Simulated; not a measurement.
SnC:
```xyz
2
Lattice="0.0000 2.5169 2.5169 2.5169 0.0000 2.5169 2.5169 2.5169 0.0000" Properties=species:S:1:pos:R:3 pbc="T T T"
Sn     0.0000     0.0000     0.0000
C      1.2584     1.2584     1.2584
```

Cartesian axes are those of the cell as given.

Give the proper piezoelectric stress tensor with relaxed ions from plane-wave PAW PBEsol.

In C/m², rows x, y, z, Voigt columns; mesh uncertainty up to 0.01.
```
0.00  0.00  0.00  0.19  0.00  0.00
0.00  0.00  0.00  0.00  0.19  0.00
0.00  0.00  0.00  0.00  0.00  0.19
```

The elastic tensor of the same run (GPa):

```
 210  97.6  97.6   0.0   0.0   0.0
97.6   210  97.6   0.0   0.0   0.0
97.6  97.6   210   0.0   0.0   0.0
 0.0   0.0   0.0   118   0.0   0.0
 0.0   0.0   0.0   0.0   118   0.0
 0.0   0.0   0.0   0.0   0.0   118
```

Convert to strain constants d = e·S.

In pC/N:
```
0.0  0.0  0.0  1.6  0.0  0.0
0.0  0.0  0.0  0.0  1.6  0.0
0.0  0.0  0.0  0.0  0.0  1.6
```

Space group F-43m (zinc blende). The start of the workflow was typed in or built on a structure type; neither database checked (COD, Materials Project) lists it. Its standing as an ambient phase is unchecked. The PBEsol relaxation kept the symmetry of its start; of distortions, only those at the zone centre were tested. Its formation energy is positive at this level, so the cell may be metastable or incomplete. Spin–orbit coupling is left out wherever it is not named.

Potentials: the earlier of the program's two PAW sets. The files were generated under PBE; for other functionals the program regenerates the frozen cores, and for LDA and PBEsol the local potential too.
